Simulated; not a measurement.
# FeS2 (marcasite type, space group Pnnm): scan of one atom of the cell

Relaxed FeS$_{2}$ (marcasite type, space group Pnnm):

```yaml
crystal:
  lattice:
    - [4.36732, 0.00000, 0.00000]
    - [0.00000, 5.33312, 0.00000]
    - [0.00000, 0.00000, 3.34446]
  atoms:
    - { symbol: Fe, position: [0.00000, 0.00000, 0.00000] }
    - { symbol: Fe, position: [0.50000, 0.50000, 0.50000] }
    - { symbol: S, position: [0.20715, 0.37442, 0.00000] }
    - { symbol: S, position: [0.70715, 0.12558, 0.50000] }
    - { symbol: S, position: [0.29285, 0.87442, 0.50000] }
    - { symbol: S, position: [0.79285, 0.62558, 0.00000] }
```

Scan: atom 4 (S, nearest neighbour Fe at 2.192 Å; its periodic images, 3.3 Å or more away, move with it) is displaced along Cartesian z, direction (0.000, 0.000, 1.000) in Cartesian axes, by s. The other atoms stay.

Level of theory: PBEsol (plane waves to 420 eV, PAW, scalar-relativistic). k mesh 6×5×8 (Γ-centred), Fermi-Dirac smearing 0.05 eV. Energies are smeared free energies. Stress and pressure are positive under compression. Left out: 2 of 11 points, with atoms too close for the PAW data. As the smearing reaches across the gap at some points, energies and forces of such displacements shift with the k mesh and the smearing. F∥ is the force on the atom along that direction. F⊥ is the part of the force across the line. FeS2 is run without spin polarisation. FeS2 was relaxed with its symmetry unable to fall. Relaxed FeS2 has the space group of a phase filed in the COD or a table of measured cells, and wasn't matched to it further. The zero of ΔE is the undisplaced structure.

```
s (Å)   ΔE (meV/cell)  F∥ (eV/Å)  |F⊥| (eV/Å)  P (GPa)
------  -------------  ---------  -----------  -------
-0.528           1783      6.411        4.520      8.2
-0.396           1016      5.112        2.255      4.6
-0.264            451      3.433        0.903      2.0
-0.132            112      1.701        0.210      0.5
0.000               0      0.000        0.001      0.0
0.132             112     -1.701        0.210      0.5
0.264             451     -3.433        0.903      2.0
0.396            1016     -5.112        2.255      4.6
0.528            1783     -6.411        4.520      8.2
```

Read from the data:

```
Quantity                                                                                                                                           Result
--------------------------------------------------------  -----------------------------------------------------------------------------------------------
Energy at s = 0.528 Å                                                                                                                       1783 meV/cell
Force along the line at s = -0.528 Å                                                                                                            6.41 eV/Å
Symmetry of the curve                                                                                                       even: the same for both signs
Shape of the curve                                                                         a single well with its minimum at or next to zero displacement
Force constant k = d²E/ds² at s = 0 (finite differences)                                                                                       12.8 eV/Å²
Harmonic estimate at the end of the scan                  ½ks² = 1791 meV/cell against the computed 1783 meV/cell, so the well is close to harmonic there
```

(A displaced cell: forces are minus the slopes of the energy, force constants its curvatures, and phonons follow from these.)
